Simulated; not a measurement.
ZrCu (CsCl type, Pm-3m) is relaxed with DFT-r²SCAN with PAW potentials. What lattice parameters of the conventional cell result?

a = 3.254 Å.

The workflow started from a Materials Project entry (that database holds measured and hypothetical structures alike); the Crystallography Open Database copy checked does not list it. Whether it is the stable phase at ambient conditions was not checked. The r²SCAN relaxation kept the symmetry of its start; its stability against distortions is not shown here. No spin polarisation was allowed.

Potentials: the later of the program's two PAW sets.
